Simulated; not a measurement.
BeBr2 (Ibam), relaxed with PBE (plane waves, PAW): a = 6.481 Å, b = 11.897 Å, c = 5.587 Å, α = β = γ = 90.00°.

| Item | Value |
|---|---|
| gap (eV) | 5.16 |
| ΔH_f (eV/atom) | -1.04 |

Problem. The same phase is relaxed and computed with r²SCAN in the same code. What are the cell and these values now?

Solution. a = 5.769 Å, b = 10.746 Å, c = 5.559 Å, α = β = γ = 90.00°.

gap (eV): 5.96
ΔH_f (eV/atom): -1.16

Relaxed far from the usual cell of the phase: BeBr2, Ibam (Be on 4a, Br on 8j) with PBE. Standing as an ambient phase not checked: BeBr2, Ibam (Be on 4a, Br on 8j). Weakly bound layers, chains or molecules computed without a dispersion correction, so cells and soft constants are ill determined: BeBr2, Ibam (Be on 4a, Br on 8j) with PBE; BeBr2, Ibam (Be on 4a, Br on 8j) with r²SCAN. All cells were relaxed under the symmetry of their starts (and spin orders); stability against distortions was not tested throughout. Spin–orbit coupling is left out wherever it is not named.

Potentials: the later of the program's two PAW sets.

The program is a plane-wave DFT code.

Formation energies count from the lowest solids of the elements computed at the same level, not from gases.
